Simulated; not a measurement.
Data:

GaIr:
```
GaIr
1.0
    2.97897     0.00000     0.00000
    0.00000     2.97897     0.00000
    0.00000     0.00000     3.10385
Ga Ir
1 1
Direct
  0.50000   0.50000   0.50000
  0.00000   0.00000   0.00000
```

This is the PBEsol-relaxed structure.

**Question.** All from plane-wave PAW PBEsol, unless another level is named. Predict the density of states at the Fermi level.

**Answer.** 0.44 states/eV per atom (mean over ±0.08 eV).

**Question.** And the formation energy from the elements (no fitted shifts)?

**Answer.** -0.40 eV/atom.

Space group P4/mmm (nearly CsCl type). The cell is a constructed one: a structure type filled with these elements; the Crystallography Open Database files this formula in space group No. 221, but the cells were not matched. Whether it is the stable phase at ambient conditions was not checked. The cell lies within 0.15 Å of space group Pm-3m (CsCl type), but its residual stress is only about 0.003 GPa, so the tetragonal distortion is a feature of the relaxed structure at this level, not a remainder of an unfinished relaxation. The cell was relaxed with PBEsol under the symmetry of its start; of distortions, only those at the zone centre were tested. No spin polarisation was allowed. The references are the lowest solids computed at this level, not always the standard phases. Spin–orbit coupling is left out.

Potentials: the earlier of the program's two PAW sets. The files were generated under PBE; for other functionals the program regenerates the frozen cores, and for LDA and PBEsol the local potential too.
